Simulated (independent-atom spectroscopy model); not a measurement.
# K₂AlAgCl₆: ion backscattering

Material: K₂AlAgCl₆, density 2.709 g/cm³ (from a DFT-relaxed cell). Simulated ion backscattering from a thin film (Rutherford cross sections with L'Ecuyer screening, mean atomic weights, no energy loss or resonances); ideal resolution, and atoms about as light as the ion give no peak.

Conditions: 0.3 MeV ¹H ions, scattering angle 170°.

```tsv
energy (keV)	assignment	relative intensity	kinematic factor	cross section (b/sr)
258.7	Al	7.8	0.8622	2.45
268.0	Cl	80.0	0.8933	4.19
270.8	K	33.3	0.9028	5.23
289.1	Ag	100.0	0.9636	31.4
```

Question: How do the shares of the listed intensity compare with the atomic fractions?

Answer: Ag: 45.2 % of the intensity, 10.0 % of the atoms; Cl: 36.2 % of the intensity, 60.0 % of the atoms; K: 15.1 % of the intensity, 20.0 % of the atoms; Al: 3.5 % of the intensity, 10.0 % of the atoms. The Rutherford cross section grows roughly as Z².
